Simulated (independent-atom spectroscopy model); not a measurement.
Calculated for a thin film: kinematic factor at the mean atomic weight, Rutherford cross section in the laboratory frame with L'Ecuyer screening, area = atoms × cross section. Energy loss, isotope splitting and nuclear resonances are left out, resolution is ideal, and atoms about as light as the ion give no peak. Conditions: 3 MeV ⁷Li ions, scattering angle 120°.

Task: Which composition gives this spectrum?

```tsv
energy (keV)	relative intensity
2358	98.0
2467	100.0
```

In this model the signal per atom, relative to the largest, is 0.653 for the peak at 2358, 1.00 for the peak at 2467.

A. Sr₃Ag₂
B. SrAg₅
C. Sr₇Ag₃
D. SrAg

Result: A. Assignments: 2358 Sr, 2467 Ag. Intensity over signal per atom gives Sr 98.0/0.653 ≈ 150, Ag 100.0/1.00 ≈ 100, in the ratio 3 : 2.
